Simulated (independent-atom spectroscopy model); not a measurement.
Simulated: refractive index n = 1 − δ + i β from Henke atomic scattering factors, independent atoms; the tables cover 30 eV to 30 keV.

The intended calculation: Li₄Cr₅Fe₃O₁₆, density 4.135 g/cm³, photon energy 22162.9 eV.

Question: The run returned δ = 1.672e-07 and β = 1.799e-09. What was wrong with the input?

Answer: The density was typed ten times too small, and δ and β scale with it. The sound input gives δ = 1.672e-06 and β = 1.799e-08. The typed input was:

```yaml
formula: Li4Cr5Fe3O16
density: 0.4135   # g/cm3
photon_energy: 22162.9   # eV
```
